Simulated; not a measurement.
ScGeO:
```xyz
6
Lattice="3.3492 0.0000 0.0000 0.0000 3.3492 0.0000 0.0000 0.0000 7.5238" Properties=species:S:1:pos:R:3 pbc="T T T"
Sc     0.0000     1.6746     4.9839
Sc     1.6746     0.0000     2.5399
Ge     0.0000     0.0000     0.0000
Ge     1.6746     1.6746     0.0000
O      1.6746     0.0000     4.5750
O      0.0000     1.6746     2.9488
```

Relaxed with r²SCAN.

### Question
Map the valence electron density (e/Å³), cut off at 3 on the plane through (0.000, 0.500, 0.662) spanned by u = [1, 0, 0] and v = [0, 0, 1] in lattice vectors, from r²SCAN (plane waves, PAW).

### Answer
x is the fraction of u, y of v (the angle between them is 90°; rows are the nearest grid lines); atoms in the plane: Sc at (0.00, 0.00), Ge at (0.50, 0.34), O at (0.00, 0.73).
```
|@@@@-        -@@@@|
|@@@+.        .+@@@|
|@@+:          :+@@|
|...            ...|
|+=-.          .-=+|
|@@*-.        .-*@@|
|@@@*:.      .:*@@@|
|@@@=.        .=@@@|
|%#=:.        .:=#%|
|.                .|
|                  |
|                  |
|       ....       |
|      ......      |
|    ..=@@@@=..    |
|    .-@@@@@@-.    |
|    .-@@@@@@-.    |
|    ..:+@@+:..    |
|      ......      |
|                  |
|                  |
|@@+:          :+@@|
|@@@+.        .+@@@|
|@@@@-        -@@@@|
```
Scale: ten equal steps from 0.058 (start of ' ') to 3.00 (end of '@'), in the order ' .:-=+*#%@'; x runs from 0.000 to 1.00, y from 0.000 (bottom) to 1.00 (top).

The density is the valence pseudo-density with augmentation charge, so density and ELF within about 1 Å of a nucleus are not all-electron values.

Space group P4/nmm. The start of the workflow was typed in or built on a structure type; neither database checked (COD, Materials Project) lists it. Whether it is the stable phase at ambient conditions was not checked. The r²SCAN relaxation kept the symmetry of its start; whether a distortion lowers the energy is not shown. The run is not spin-polarised.

Potentials: the earlier of the program's two PAW sets. The files were generated under PBE; for other functionals the program regenerates the frozen cores, and for LDA and PBEsol the local potential too.
